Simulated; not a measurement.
Starting cell, CdI$_{2}$ (CdI2 type):

```
CELL_PARAMETERS angstrom
      4.24228     0.00000     0.00000
     -2.12114     3.67393     0.00000
      0.00000     0.00000     6.82527
ATOMIC_POSITIONS crystal
  Cd 0.00000 0.00000 0.00000
  I  0.33333 0.66667 0.25350
  I  0.66667 0.33333 0.74650
```

In this cell atom 2 (I, nearest neighbour Cd at 2.999 Å; its periodic images, 4.2 Å or more away, move with it) is moved by u·(1.000, 0.000, 0.000) + v·(0.000, 1.000, 0.000); the rest is frozen.

The numbers are results of PBE-D3(BJ) (plane waves to 420 eV, PAW, scalar-relativistic), not measurements. k mesh 7×7×4 (Γ-centred), Fermi-Dirac smearing 0.05 eV. Stress and pressure are positive under compression. Points where atoms come too close for the PAW data are left out (x in tables, blank in figures). CdI2 was relaxed with its symmetry unable to fall. Spin-orbit coupling is left out, though I is heavy. The PAW data are the program's earlier set.

Changes of P (GPa) from the point u = 0.000 Å, v = 0.000 Å when one coordinate moves alone (two changes are said to add if the coupling is within 5 % of the smaller one, nearly so within 20 %):

```json
[
 {"point": "u = 0.000 Å, v = -0.990 Å", "change": "8.67"},
 {"point": "u = 0.000 Å, v = -0.660 Å", "change": "3.32"},
 {"point": "u = 0.000 Å, v = -0.330 Å", "change": "0.70"},
 {"point": "u = -0.990 Å, v = 0.000 Å", "change": "5.33"},
 {"point": "u = -0.660 Å, v = 0.000 Å", "change": "2.37"},
 {"point": "u = -0.330 Å, v = 0.000 Å", "change": "0.59"},
 {"point": "u = 0.330 Å, v = 0.000 Å", "change": "0.59"},
 {"point": "u = 0.660 Å, v = 0.000 Å", "change": "2.37"},
 {"point": "u = 0.990 Å, v = 0.000 Å", "change": "5.33"},
 {"point": "u = 0.000 Å, v = 0.330 Å", "change": "0.47"},
 {"point": "u = 0.000 Å, v = 0.660 Å", "change": "1.47"},
 {"point": "u = 0.000 Å, v = 0.990 Å", "change": "2.47"}
]
```

### Question
What is the change at u = -0.990 Å, v = -0.990 Å, where both move, and how far is it from the sum?

### Answer
The sum of the single changes is 5.33 + (8.67) = 14.00; the calculation gives 4.96, so the coupling contributes -9.04 (over 20 % of the smaller single change, not additive).

(A displaced cell: forces are minus the slopes of the energy, force constants its curvatures, and phonons follow from these.)
